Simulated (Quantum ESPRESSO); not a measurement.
## LaF₃: field gradients at the nuclei

```
CELL_PARAMETERS angstrom
      7.16464     0.00000     0.00000
     -3.58232     6.20476     0.00000
      0.00000     0.00000     7.33134
ATOMIC_POSITIONS crystal
  La 0.00000 0.67341 0.25215
  La 0.32659 0.00000 0.75215
  La 0.32659 0.32659 0.25215
  La 0.00000 0.32659 0.75215
  La 0.67341 0.00000 0.25215
  La 0.67341 0.67341 0.75215
  F  0.33333 0.66667 0.70566
  F  0.66667 0.33333 0.20566
  F  0.66667 0.33333 0.70566
  F  0.33333 0.66667 0.20566
  F  0.00000 0.00000 0.32406
  F  0.00000 0.00000 0.82406
  F  0.00000 0.72007 0.58338
  F  0.27993 0.00000 0.08338
  F  0.27993 0.27993 0.58338
  F  0.00000 0.27993 0.08338
  F  0.72007 0.00000 0.58338
  F  0.72007 0.72007 0.08338
  F  0.00000 0.62432 0.92082
  F  0.37568 0.00000 0.42082
  F  0.37568 0.37568 0.92082
  F  0.00000 0.37568 0.42082
  F  0.62432 0.00000 0.92082
  F  0.62432 0.62432 0.42082
```
The cell comes from the Materials Project (a computed structure). It is LaF3 in P6₃cm; whether this form has been observed was not checked. Stability against distortions was not tested. The run has no spin polarisation.

Convention: |Vzz| is the largest principal value, η_Q = (Vxx − Vyy)/Vzz, |C_Q| = |eQVzz/h|. Cores are frozen. Against all-electron runs on small test molecules, this scheme's |Vzz| missed by −6 to +4 % (−29 % in KF) on F. La had no test against all-electron runs. Spin–orbit coupling is left out, a limit on La. The structure is static (0 K, no zero-point motion).

Quadrupole moments taken as inputs (sizes, barn, from the tables of PySCF and pymatgen): ¹³⁹La 0.2.

**Question.** What do the calculations give at each independent site (field gradients by a PBE PAW density (pw.x of a modified build of Quantum ESPRESSO, JTH datasets) with the all-electron reconstruction of Petrilli and co-workers, 30 Ha, k-mesh 4×4×3 through Γ)?

**Answer.** 
| site | site symmetry | Vzz (a.u.) | η_Q | ∣C_Q∣ (MHz) |
|---|---|---|---|---|
| La (atoms 1, 2, 3, 4, 5, 6) | m | 0.472 | 0.90 | 22.2 (¹³⁹La) |
| F1 (atoms 7, 8, 9, 10) | 3 | -0.289 | 0.00 | – |
| F2 (atoms 11, 12) | 3m | -0.385 | 0.00 | – |
| F3 (atoms 13, 14, 15, 16, 17, 18) | m | -0.265 | 0.25 | – |
| F4 (atoms 19, 20, 21, 22, 23, 24) | m | 0.131 | 0.12 | – |
